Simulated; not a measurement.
The relaxed structure here is a generated cell of W2C: the first start was made by a random draw of sites in a space group, and the end was not matched to a known phase here, so it may be hypothetical.

A relaxed structure of W$_{2}$C. Method: PBEsol (plane waves to 420 eV, PAW, scalar-relativistic).

```cif
data_C2W4
_chemical_formula_sum 'C2 W4'
_space_group_name_H-M_alt 'P 1'
_space_group_IT_number 1
_cell_length_a 4.29351
_cell_length_b 4.29351
_cell_length_c 4.29351
_cell_angle_alpha 92.564
_cell_angle_beta 92.564
_cell_angle_gamma 92.564
loop_
_space_group_symop_operation_xyz
  'x, y, z'
loop_
_atom_site_label
_atom_site_type_symbol
_atom_site_fract_x
_atom_site_fract_y
_atom_site_fract_z
_atom_site_occupancy
C1 C 0.98439 0.98439 0.98439 1
C2 C 0.77853 0.77853 0.77853 1
W1 W 0.50457 0.50457 0.50457 1
W2 W 0.03586 0.48003 0.03586 1
W3 W 0.48003 0.03586 0.03586 1
W4 W 0.03586 0.03586 0.48003 1
```

Q: Find the space group and the Wyckoff positions (tolerance 0.01 Å).

A: Space group R3m, hexagonal axes (No. 160); a = b = 6.2063 Å, c = 7.0961 Å, α = β = 90.00°, γ = 120.00°

| atom | site | symmetry | x | y | z |
|---|---|---|---|---|---|
| C | 3a | 3m | 0.0000 | 0.0000 | 0.9844 |
| C | 3a | 3m | 0.0000 | 0.0000 | 0.7785 |
| W | 3a | 3m | 0.0000 | 0.0000 | 0.5046 |
| W | 9b | .m | 0.2961 | 0.1481 | 0.1839 |

Q: Give the shortest distances between elements (the closest pairs, up to four, under 3.6 Å).

A: C–C 1.46 Å; C–W 1.94 Å; W–W 2.76 Å.

The volume per atom is 13.15 Å³ and the band gap comes out as no gap (metallic). The density of states at the Fermi level is about 0.80 states/eV/atom (0.05 eV Fermi–Dirac broadening, 11×11×11 k-mesh).

No spin polarisation in the result.

The run could not lose the symmetry of its start: the end is stationary, and may be a saddle point rather than a minimum.
